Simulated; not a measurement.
ZnSnN2:
```yaml
crystal:
  lattice:
    - [1.56854, 0.90560, 5.07975]
    - [-1.56854, 0.90560, 5.07975]
    - [0.00000, -1.81120, 5.07975]
  atoms:
    - { symbol: Sn, position: [0.00000, 0.00000, 0.00000] }
    - { symbol: Zn, position: [0.50000, 0.50000, 0.50000] }
    - { symbol: N, position: [0.25240, 0.25240, 0.25240] }
    - { symbol: N, position: [0.74760, 0.74760, 0.74760] }
```

Relaxed with LDA. Special points in fractions of this cell's reciprocal vectors: Γ (0.000, 0.000, 0.000); T (0.500, 0.500, 0.500); H2 (0.812, 0.188, 0.500); H0 (0.500, -0.188, 0.188); L (0.500, 0.000, 0.000); S0 (0.344, -0.344, 0.000); S2 (0.656, 0.000, 0.344); F (0.500, 0.000, 0.500).

Problem. List the band energies nearest the valence-band maximum at these points for the unnamed program at the LDA level (PAW).

Solution. In eV from the valence-band maximum; about four levels below and three above (degenerate sets whole), none deeper than 8.9 eV; points with the same levels are listed once.

```csv
k,below,above
Γ,-1.11 -1.11 -0.89 -0.18 -0.18,0.99 3.42 8.21 8.21
T,-0.68 -0.68 -0.66 -0.66,3.30 3.93 7.99
H2,-4.20 -3.65 -1.60 -1.57,3.91 4.54 7.15
L,-2.85 -2.66 -2.18 -1.49,3.04 4.23 6.97
S0,-4.83 -3.44 -1.88 -1.43,3.74 5.21 6.79
F,-3.34 -3.02 -0.11 -0.06,0.68 3.65 7.66
```

Space group R-3m. The cell is a constructed one: a structure type filled with these elements; neither database checked (COD, Materials Project) lists it. Its standing as an ambient phase is unchecked. The cell was relaxed with LDA under the symmetry of its start. At this level the phase is mechanically unstable. Scalar-relativistic: spin–orbit coupling is off unless named, which matters more the heavier the elements.

Potentials: the earlier of the program's two PAW sets. The files were generated under PBE; for other functionals the program regenerates the frozen cores, and for LDA and PBEsol the local potential too.
